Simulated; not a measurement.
SrZrO3 in space group Pnma (No. 62; Sr on 4c, Zr on 4a, O on 8d, O on 4c) at seven volumes, PBEsol in a plane-wave PAW code, shape and atoms relaxed at each. One row is withheld.

| V (Å³/atom) | P (GPa) | gap on the k-mesh (eV) |
|---|---|---|
| 12.433 | 18.20 | 3.93 |
| 12.843 | 11.15 | 3.88 |
| 13.253 | 5.13 | 3.83 |
| 13.662 | 0.00 | 3.76 |
| 14.072 | -4.38 | 3.69 |
| 14.482 | ? | ? |
| 14.892 | -11.27 | 3.50 |

**Question.** Fit the shown pressures and predict the withheld one.

**Answer.** P = (3/2)B₀(x^(7/2) − x^(5/2))[1 + (3/4)(B′ − 4)(x − 1)] with x = (V₀/V)^(2/3). Least squares on the six rows gives V₀ = 13.663 Å³/atom, B₀ = 158 GPa, B′ = 4.31. At V = 14.482, x = 0.9619 and P = -8.12 GPa. The run itself gave -8.09 GPa.

**Question.** Do the same for the gap.

**Answer.** A parabola in y = ln(V/V₀) gives E_g = 3.76 + (-2.4)y + (-7)y² eV; at y = 0.0582 that is 3.60 eV. The run gave 3.60 eV.

The first step of the workflow began from a Materials Project structure, measured or hypothetical; the Crystallography Open Database files this formula in space group No. 62, but the cells were not matched. Its standing as an ambient phase is unchecked. Symmetry was held in the PBEsol relaxation; of distortions, only those at the zone centre were tested. No spin polarisation was allowed. Spin–orbit coupling is left out wherever it is not named.

Potentials: the later of the program's two PAW sets.
